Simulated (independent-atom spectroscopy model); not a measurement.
## Simulated characterisation of K₂MgH₄

Density 1.598 g/cm³ (from a cell in the Crystallography Open Database); formula mass 107 g/mol; mass fractions K 73.4 %, Mg 22.8 %, H 3.8 %.

**Microprobe k-ratios.** k-ratios are calculated against notional pure-element standards by Monte Carlo with 8000 tracks; absorption is included, secondary fluorescence is not, and H to Be give no line.

Beam 10 keV at normal incidence, take-off angle 52.5°.

```
 line  mass share (%)  k-ratio  k / mass fraction  escaping fraction  mean depth (nm)
 K Kα            73.4    0.663               0.90               0.98              430
Mg Kα            22.8    0.200               0.88               0.83              530
```

**Electron backscattering and penetration.** Simulated by single-scattering Monte Carlo in a thick homogeneous target (6000 tracks per energy, so values carry statistical noise): Dirac partial-wave elastic cross sections of free atoms and continuous slowing down by the Joy-Luo formula, without straggling or secondary electrons. Tracks are followed down to 3 % of the beam energy or 100 eV, whichever is larger.

Beam tilt 30° from the normal.

```csv
beam (keV),backscatter coefficient,mean exit energy / beam energy,depth holding 99 % of tracks (nm),median deposition depth (nm),radius holding 90 % of exits (nm)
3,0.23,0.64,210,70,130
25,0.23,0.64,7400,2500,5000
30,0.23,0.64,10000,3400,6600
```

Time and hardware: of two timed runs behind this (inputs of 7 atoms), the shorter took 0.53 s of wall time and the longer 2.4 s, on one thread of Intel Xeon at 2.6 GHz (Ice Lake). The hosts were shared with other jobs, which can slow a run.
